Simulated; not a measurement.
# Relaxation of SrMg

These are results of DFT r2SCAN, scalar-relativistic, plane waves, PAW, not measurements. Settings: 500 eV cutoff, 12×12×12 k-mesh, Gaussian smearing of 0.10 eV, no spin polarisation.

What was changed: biaxial strain in the a-b plane, c and atoms relaxed: +2.0 %.

Command:

```bash
dft run input.yaml --threads 1 --pin off --max-ram 2560MiB --backend cpu --events-out ev --progress --plain --runs-dir out
```

Input:

```yaml
crystal:
  lattice:
    - [4.2841252596, 0.0, 0.0]
    - [0.0, 4.2841252596, 0.0]
    - [0.0, 0.0, 4.1497213299]
  atoms:
    - { symbol: Sr, position: [0.5, 0.5, 0.5] }
    - { symbol: Mg, position: [0.0, 0.0, 0.0] }
basis:
  ecutwfc: 500
kpoints:
  mp_grid: { grid: [12, 12, 12] }
hamiltonian:
  xc: r2scan
scf:
  occupations: { method: gaussian, width: 0.1 }
output:
  forces: true
  stress: true
  eigenvalues: true
relax:
  adjacent_minimum: "off"
  f_tol: 0.008
  max_steps: 40
  cell: { stress_tol: 0.015, fix: [a, b, gamma] }
```

F is the free energy. Steps run on the plane waves of an earlier cell, but the last one, and at times one on the way, on a freshly chosen basis, so a repeated geometry can differ a little in energy. The held parts of the cell keep their stress, so P needn't end at zero.

Steps:

| step | F − F(1) (eV) | largest force component (eV/Å) | V (Å³/atom) | P (GPa) |
| --- | --- | --- | --- | --- |
| 1 | 0.0000 | 0.000 | 38.081 | -0.57 |
| 2 | -0.0008 | 0.000 | 37.899 | -0.48 |
| 3 | -0.0016 | 0.000 | 37.503 | -0.29 |
| 4 | -0.0016 | 0.000 | 37.541 | -0.31 |
| 5 | -0.0014 | 0.000 | 37.541 | -0.31 |

Relaxed structure:

```xyz
2
Lattice="4.2841 0.0000 0.0000 0.0000 4.2841 0.0000 0.0000 0.0000 4.0908" Properties=species:S:1:pos:R:3 pbc="T T T"
Sr    2.1421    2.1421    2.0454
Mg    0.0000    0.0000    0.0000
```

It takes space group P4/mmm (No. 123, tetragonal). The conventional cell has a = 4.284 Å, b = 4.284 Å, c = 4.091 Å, α = 90.00°, β = 90.00°, γ = 90.00°. Sr (site symmetry 4/mmm) has 8 Mg at 3.66 Å and 2 Sr at 4.09 Å as nearest neighbours. Around Mg (site symmetry 4/mmm) lie 8 Sr at 3.66 Å and 2 Mg at 4.09 Å.

The run converged. The run took 110 s on 1 thread of Arm Neoverse V2, with other jobs on the host, peak memory 0.66 GiB.